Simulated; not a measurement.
# BC₃ as a free-standing sheet: computed properties

BC₃:
```xyz
8
Lattice="5.1711 0.0000 0.0000 -2.5856 4.4783 0.0000 0.0000 0.0000 26.0000" Properties=species:S:1:pos:R:3 pbc="T T F"
C      1.2307     0.7106    13.0000
C      0.0000     1.4211    13.0000
C      3.9404     0.7106    13.0000
C      1.3548     3.7678    13.0000
C      2.5856     3.0572    13.0000
C     -1.3548     3.7678    13.0000
B      0.0000     2.9856    13.0000
B      2.5856     1.4928    13.0000
```
The layer is periodic in x and y and isolated along z.

Method: DFT-PBE with PAW potentials. Lattice and atoms are relaxed at this level; other levels are named.

### Structure

```json
{
 "In-plane lattice": "a = 5.171 Å",
 "distance_between_the_outermost_nuclei": "0.00 Å"
}
```

### Electronic structure

```json
{
 "band_gap": "0.66 eV (indirect)",
 "valence_band_maximum": "at Γ",
 "conduction_band_minimum": "at M",
 "Ionisation potential (Kohn–Sham)": "5.57 eV",
 "Electron affinity (Kohn–Sham)": "4.91 eV",
 "Electron effective mass, in the valley at M": "0.15 along x, 1.4 along y (mₑ)",
 "Hole effective mass, in the valley at Γ": "band 1: 0.74 mₑ; band 2: 0.36 mₑ"
}
```

Space group P6/mmm (BC3-type). The layer was typed in or built on a layer type; whether it exists free-standing was not checked. It is flat by the symmetry kept. The PBE relaxation kept the symmetry of its start; its stability against distortions is not shown here.

Potentials: the later of the program's two PAW sets.
